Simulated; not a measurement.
## La2In8Ir, one structure, two calculations

Cell: a measured structure from the Crystallography Open Database (COD) whose atoms were relaxed with PBE, the cell held.

```cif
data_La2In8Ir
_symmetry_space_group_name_H-M 'P4/mmm'
_symmetry_Int_Tables_number 123
_cell_length_a 4.7060
_cell_length_b 4.7060
_cell_length_c 12.3120
_cell_angle_alpha 90.000
_cell_angle_beta 90.000
_cell_angle_gamma 90.000
loop_
_atom_site_label
_atom_site_type_symbol
_atom_site_symmetry_multiplicity
_atom_site_Wyckoff_symbol
_atom_site_fract_x
_atom_site_fract_y
_atom_site_fract_z
La La 2 g 0.0000 0.0000 0.8056
In3 In 2 f 0.5000 0.0000 0.0000
In5 In 4 i 0.0000 0.5000 0.6199
In9 In 2 h 0.5000 0.5000 0.8080
Ir Ir 1 b 0.0000 0.0000 0.5000
```

One atom of each set is listed.

First run. All values are calculated (DFT, PBE, plane waves and PAW, scalar-relativistic, 420 eV cutoff, Γ-centred 7×7×3 k-points, Fermi–Dirac smearing 0.05 eV), not measured.

| site | V_zz (10²¹ V/m²) | η |
| --- | --- | --- |
| La | -0.32 | 0.00 |
| In3 | 11.19 | 0.10 |
| In5 | 22.3 | 0.37 |
| In9 | 8.67 | 0.00 |
| Ir | -1.64 | 0.00 |

Second run. The same atoms and settings, except that the functional is r2SCAN and the cutoff is 500 eV.

(1) Given the first result, estimate the second.

## Answers

(1) 

```json
{"site": "La", "V_zz": "-0.34", "η": "0.00", "change of V_zz": "-0.02"}
{"site": "In3", "V_zz": "11.77", "η": "0.12", "change of V_zz": "+0.58"}
{"site": "In5", "V_zz": "23.0", "η": "0.35", "change of V_zz": "+0.69"}
{"site": "In9", "V_zz": "8.81", "η": "0.00", "change of V_zz": "+0.14"}
{"site": "Ir", "V_zz": "-1.21", "η": "0.00", "change of V_zz": "+0.43"}
```

The largest change of V_zz is on In5, from 22.3 to 23.0. In per cent, |V_zz| changes by +2 to +5 on In (all sites that start above 2).

The run finds no gap above 0.1 eV (a metal, or nearly one), so the gradients can move by 10 % or more with the k-mesh. Spin–orbit coupling is left out, which by the program's warning shifts gradients at and beside heavy atoms such as Ir by some per cent, and by up to a factor of two.

Time and hardware: of two timed runs behind this (inputs of 11 atoms), the shorter took 99 s of wall time and the longer 2.1 min, on one thread of Arm Neoverse V1. Launch command: `dft run input.yaml --threads 1 --pin off --max-ram 3072MiB --backend cpu --events-out ev --progress --plain --runs-dir out`. The hosts were shared with other jobs. The program was a development build.
